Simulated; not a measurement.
**FeCo3Ge4: balancing the decomposition**

Theory: DFT PBE, scalar-relativistic, plane waves, PAW. All cells share a 420 eV cutoff and Γ-centred k meshes spaced at most about 0.3 Å⁻¹ (about 0.25 or finer for metals, 2π included). Spin is collinear in cells that carry moments; the others ran without spin or lost their moments.

Energies over the elements count from the elements' standard structures at the same level, with no fitted energy shifts.

These are static total energies at zero pressure. The k mesh leaves some 4 meV/atom of noise in the energy of each metallic cell. Another magnetic order may lie lower.

A trial structure of FeCo3Ge4 (reached from: Co/Fe ordered on a cell of FeGe; relaxed: space group C2/m (No. 12), a = 11.982 Å, b = 3.798 Å, c = 4.842 Å, β = 99.6°) has a formation energy of -0.164 eV/atom. At its composition the lowest mixture among the elements and 22 reference phases computed alike (others may be missing) consists of these:

| phase | source | ΔE_f (eV/atom) |
| --- | --- | --- |
| CoGe (C2/m) | Materials Project | -0.205 |
| FeGe (P6/mmm) | Materials Project | -0.122 |

Question: Write the balanced decomposition and find its energy per atom, per formula unit and per mole of formula units.

Answer: Balancing Fe, Co and Ge gives FeCo3Ge4 → 3 CoGe + FeGe. The left side holds 8 atoms, and the products take 6/8 (CoGe) and 2/8 (FeGe) of them. The mixture therefore lies at 6/8 × (-0.205) + 2/8 × (-0.122) = -0.184 eV/atom. The reaction energy is -0.184 − (-0.164) = -0.020 eV/atom. Times 8 atoms that is -0.160 eV per FeCo3Ge4, and times 96.485 it is -15 kJ per mole of FeCo3Ge4. Decomposition is downhill, so the trial structure is unstable against this mixture. A margin this small is within the errors of the functional.
